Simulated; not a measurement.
The relaxed structure here is a generated cell of NbP: the first start was made by a random draw of sites in a space group, and the end was not matched to a known phase here, so it may be hypothetical.

One stationary structure of NbP. Level of theory: r2SCAN (plane waves to 500 eV, PAW, scalar-relativistic).

```cif
data_Nb2P2
_chemical_formula_sum 'Nb2 P2'
_space_group_name_H-M_alt 'P 1'
_space_group_IT_number 1
_cell_length_a 3.14411
_cell_length_b 5.14904
_cell_length_c 5.20152
_cell_angle_alpha 90.000
_cell_angle_beta 90.000
_cell_angle_gamma 90.000
loop_
_space_group_symop_operation_xyz
  'x, y, z'
loop_
_atom_site_label
_atom_site_type_symbol
_atom_site_fract_x
_atom_site_fract_y
_atom_site_fract_z
_atom_site_occupancy
Nb1 Nb 0.00000 0.00000 0.73585 1
Nb2 Nb 0.00000 0.00000 0.26415 1
P1 P 0.50000 0.70985 0.00000 1
P2 P 0.50000 0.29015 0.00000 1
```

Question: Find the space group and the Wyckoff positions (tolerance 0.01 Å).

Answer: Space group Pmmm (No. 47); a = 3.144 Å, b = 5.149 Å, c = 5.202 Å, α = 90.00°, β = 90.00°, γ = 90.00°

| atom | site | symmetry | x | y | z |
|---|---|---|---|---|---|
| Nb | 2q | mm2 | 0.0000 | 0.0000 | 0.2641 |
| P | 2o | m2m | 0.5000 | 0.2902 | 0.0000 |

Question: Give the shortest distances between elements (the closest pairs, up to four, under 3.6 Å).

Answer: P–P 2.16 Å; Nb–Nb 2.45 Å; Nb–P 2.57 Å.

The volume per atom is 21.05 Å³ and the density is 4.89 g/cm³. The band gap is zero (metallic) and the density of states at the Fermi level comes out as about 0.77 states/eV/atom (0.05 eV Fermi–Dirac broadening, 15×9×9 k-mesh).

The run was made without spin polarisation, so magnetic order was not tested.

The run could not lower the symmetry of its start; a shaken copy of this end point relaxes with r2SCAN to Immm (No. 71), 0.89 eV/atom lower.
